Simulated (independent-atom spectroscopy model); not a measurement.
## EuCoGe₃: electron backscattering and penetration

Material: EuCoGe₃, density 7.852 g/cm³ (from a DFT-relaxed cell). Monte Carlo simulation with 6000 electron tracks, free-atom Dirac elastic cross sections and the Joy-Luo stopping power; no straggling, secondaries or channelling.

Beam tilt 45° from the normal.

```csv
beam (keV),backscatter coefficient,mean exit energy / beam energy,depth holding 99 % of tracks (nm),median deposition depth (nm),radius holding 90 % of exits (nm)
2,0.44,0.71,34,8.5,18
3,0.43,0.73,61,16,34
30,0.48,0.77,2200,610,1300
```

Run: 0.99 s of CPU time on 1 thread of Intel(R) Xeon(R) Processor @ 2.60GHz (shared host), peak memory 0.87 GiB.
